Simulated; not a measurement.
Input file for the program:

Input:
```yaml
crystal:
  lattice:
    - [4.380265083, 0.0, 0.0]
    - [0.0, 10.6794579651, 0.0]
    - [0.0, 0.0, 3.9497931415]
  atoms:
    - { symbol: In, position: [0.379864558, 0.6200979865, 0.5] }
    - { symbol: In, position: [0.620135442, 0.3799020135, 0.5] }
    - { symbol: In, position: [0.879864558, 0.8799020135, 0.0] }
    - { symbol: In, position: [0.120135442, 0.1200979865, 0.0] }
    - { symbol: S, position: [0.5103662661, 0.8495735565, 0.5] }
    - { symbol: S, position: [0.4896337339, 0.1504264435, 0.5] }
    - { symbol: S, position: [0.0103662661, 0.6504264435, 0.0] }
    - { symbol: S, position: [0.9896337339, 0.3495735565, 0.0] }
kpoints:
  mp_grid: { grid: [6, 3, 7] }
basis: { xc_grid: 2 }
hamiltonian:
  xc: pbesol
  pseudopotentials: { kind: paw }
scf:
  occupations: { method: gaussian, width: 0.01 }
relax:
  f_tol: 0.002
  max_steps: 60
  cell: { stress_tol: 0.008 }
output: { eigenvalues: true }
```

Output (shortened):

```
Pseudopotential: In, paw, valence charge 13
Pseudopotential: S, paw, valence charge 6
Functional definition: PBEsol
Crystal: 8 atoms, lattice volume = 184.767 Å³
Basis set: ecut = 420 eV, 3621 PW (Γ), exchange–correlation on 60×144×54 points (8 copies of the dense FFT grid, shifted against one another)
Bands: 46, of which v1, the nominal top of the filled ones, is band 38 counted from 1 (37 counted from 0)
Symmetry: 8 space group operations
Space group: Pnnm (ITA 58), of the structure as read, at distance tolerance 5.7e-5 Å
k-points: 32 of 126
SCF 1 converged in 6 iterations: F = -25645.474956 eV  dr2 = 5.07e-8
relax step   1: F+E_penalty+E_count = -25645.47495585 eV  Δ(F+E_penalty+E_count) = +0.000e0 eV  max|allowed force component| = 2.970e-3 eV/Å  Δτ_max = 0.0000 Å  P = +0.001 GPa  Ω = 184.767 Å³  (6 SCF iters, dr2 threshold 1.00e-7 eV, accepted)
Crystal: 8 atoms, lattice volume = 184.700 Å³
SCF 2 converged in 6 iterations: F = -25645.474971 eV  dr2 = 4.88e-12
relax step   2: F+E_penalty+E_count = -25645.47497108 eV  Δ(F+E_penalty+E_count) = -1.522e-5 eV  max|allowed force component| = 2.174e-3 eV/Å  Δτ_max = 0.0015 Å  P = +0.005 GPa  Ω = 184.700 Å³  energy of the carried Pulay correction = +1.364e-5 eV  (6 SCF …
Crystal: 8 atoms, lattice volume = 184.727 Å³
SCF 3 converged in 6 iterations: F = -25645.474969 eV  dr2 = 1.42e-12
relax step   3: F+E_penalty+E_count = -25645.47496923 eV  Δ(F+E_penalty+E_count) = +1.849e-6 eV  max|allowed force component| = 7.541e-4 eV/Å  Δτ_max = 0.0006 Å  P = +0.001 GPa  Ω = 184.727 Å³  energy of the carried Pulay correction = +8.260e-6 eV  (6 SCF …
Crystal: 8 atoms, lattice volume = 184.720 Å³
SCF 4 converged in 10 iterations: F = -25645.474972 eV  dr2 = 2.50e-18
relax step   4: F+E_penalty+E_count = -25645.47497154 eV  Δ(F+E_penalty+E_count) = -2.316e-6 eV  max|allowed force component| = 5.354e-4 eV/Å  Δτ_max = 0.0001 Å  P = +0.001 GPa  Ω = 184.720 Å³  energy of the carried Pulay correction = +9.695e-6 eV  (10 SCF iters, accepted)
Crystal: 8 atoms, lattice volume = 184.694 Å³
SCF 5 converged in 6 iterations: F = -25645.474978 eV  dr2 = 6.32e-13
relax step   5: F+E_penalty+E_count = -25645.47497817 eV  Δ(F+E_penalty+E_count) = -6.630e-6 eV  max|allowed force component| = 2.558e-4 eV/Å  Δτ_max = 0.0004 Å  P = -0.001 GPa  Ω = 184.694 Å³  energy of the carried Pulay correction = +1.500e-5 eV  (6 SCF iters, accepted)
Crystal: 8 atoms, lattice volume = 184.694 Å³
SCF 6 converged in 8 iterations: F = -25645.474964 eV  dr2 = 5.75e-17
relax step   6: F+E_penalty+E_count = -25645.47496351 eV  Δ(F+E_penalty+E_count) = +1.467e-5 eV  max|allowed force component| = 2.568e-4 eV/Å  Δτ_max = 0.0000 Å  P = -0.001 GPa  Ω = 184.694 Å³  stress off target by 1.46e-3 GPa  SCF on the basis re-selected at …
SCF converged after 8 iterations
Stability not checked: this state was not tested for a lower state beside it, because too few of the mixer's solves of this state at the end of the SCF gave a …
Free energy (F): -25645.474964 eV
Harris-Foulkes:  -25645.474964 eV  (|F-HF|=3.64e-12)
Internal energy: -25645.474964 eV  (E = F + TS)
E sigma→0 (E₀):  -25645.474964 eV
Fermi energy:    8.186926 eV
--- Per-component energies (eV) ---
  E_band       = -158.972668
  E_kinetic    = 1398.375206
  E_local      = -5314.444466  (includes V_loc(G=0)·N_el)
  E_nonlocal   = 1590.381082
  E_hartree    = 2074.097317
  E_xc         = -1237.266171
  E_vxc        = -747.661858  (∫ρ·V_xc dr)
  E_paw        = -18674.786739  (= ΣΔE_a)
  E_vpaw       = -1233.817374  (= ΣTr[D̂ρ^β])
  E_aug_tail   = 0.000108  (compensation charges beyond the density's cutoff)
  E_ewald      = -5483.022708
  E_core_change = 1.191407  (= ΣΔE_core)
  E_smearing   =  0.000000  (= −TS)
  E_closure    = 0.000000  (closes the sum)
  Σ components = -25645.474964   (vs F -25645.474964, Δ=0.00e0)
--- Forces (eV/Å), atoms counted from 1 ---
  atom   1  In     0.00025676     0.00013763     0.00000000
  atom   2  In    -0.00025676    -0.00013763     0.00000000
  atom   3  In     0.00025676    -0.00013763     0.00000000
  atom   4  In    -0.00025676     0.00013763     0.00000000
  atom   5  S     -0.00025644     0.00015986     0.00000000
  atom   6  S      0.00025644    -0.00015986     0.00000000
  atom   7  S     -0.00025644    -0.00015986     0.00000000
  atom   8  S      0.00025644     0.00015986     0.00000000
  max |Σ_I F_I| component: 1.30e-18 eV/Å
--- Stress (GPa, compression-positive) ---
       -0.001464       0.000000       0.000000
        0.000000      -0.001110       0.000000
        0.000000       0.000000      -0.000281
  P = ⅓ Tr σ = -0.0010 GPa (-0.010 kbar)
--- Band table (eV; the first three rows and the last of 32) ---
  k-point 0: bands = ["-6.8642", "-6.7905", "-6.6248", "-6.4477", "-6.4337", "-6.4155", "-6.3929", "-6.3578", "-6.3501", "-6.3494", "-6.3274", "-6.3187", "-6.2988", "-6.2907", "-6.2862", "-6.1918", "-6.1618", "-6.1061", "-6.1005", "-6.0262", "-5.7227", …
  k-point 1: bands = ["-6.8501", "-6.7781", "-6.6206", "-6.4767", "-6.4762", "-6.4544", "-6.3975", "-6.3941", "-6.3608", "-6.3375", "-6.3160", "-6.3094", "-6.3029", "-6.2945", "-6.2707", "-6.1825", "-6.1659", "-6.1349", "-6.0891", "-6.0147", "-5.5332", …
  k-point 2: bands = ["-6.8165", "-6.7464", "-6.6372", "-6.5717", "-6.5460", "-6.5203", "-6.4111", "-6.3863", "-6.3700", "-6.3338", "-6.3147", "-6.3067", "-6.2884", "-6.2650", "-6.2447", "-6.1847", "-6.1735", "-6.1673", "-6.0604", "-6.0050", "-5.0857", …
  k-point 31: bands = ["-6.8194", "-6.8194", "-6.7887", "-6.7887", "-6.5652", "-6.5652", "-6.4277", "-6.4277", "-6.3447", "-6.3447", "-6.2807", "-6.2807", "-6.2412", "-6.2412", "-6.2033", "-6.2033", "-6.1517", "-6.1517", "-6.0192", "-6.0192", "-3.9367", …
--- Relaxed structure (5 steps of the walk, 5 accepted, 1 SCFs on fresh bases) ---
  F+E_penalty+E_count = -25645.47496351 eV   max|allowed force component| = 2.568e-4 eV/Å   (the final SCF, on the basis selected at the relaxed cell)
  cell:  # Å, volume = 184.6937 Å³
    - [4.377326757361307, 0.0, 0.0]
    - [0.0, 10.680737766945512, 0.0]
    - [0.0, 0.0, 3.9504072070005347]
  atoms:
    - { symbol: In, position: [0.3799352883850983, 0.6201132145844666, 0.49999999999999994] }
    - { symbol: In, position: [0.6200647116149017, 0.3798867854155333, 0.49999999999999994] }
    - { symbol: In, position: [0.879935288385098, 0.8798867854155328, 0.0] }
    - { symbol: In, position: [0.12006471161490173, 0.12011321458446665, 0.0] }
    - { symbol: S, position: [0.5101375224167961, 0.8496245754485795, 0.49999999999999994] }
    - { symbol: S, position: [0.4898624775832037, 0.15037542455142028, 0.49999999999999994] }
    - { symbol: S, position: [0.010137522416796253, 0.6503754245514202, 0.0] }
    - { symbol: S, position: [0.9898624775832034, 0.34962457544857967, 0.0] }
```

Cost: roughly 60 core-seconds on shared cores.

The first step of the workflow began from a Materials Project structure, measured or hypothetical; the Crystallography Open Database files this formula in space group No. 58, but the cells were not matched. Whether it is the stable phase at ambient conditions was not checked. The cell was relaxed with PBEsol under the symmetry of its start; whether a distortion lowers the energy is not shown. Scalar-relativistic: spin–orbit coupling is off unless named, which matters more the heavier the elements.

Potentials: the later of the program's two PAW sets.

The program is a plane-wave DFT code.
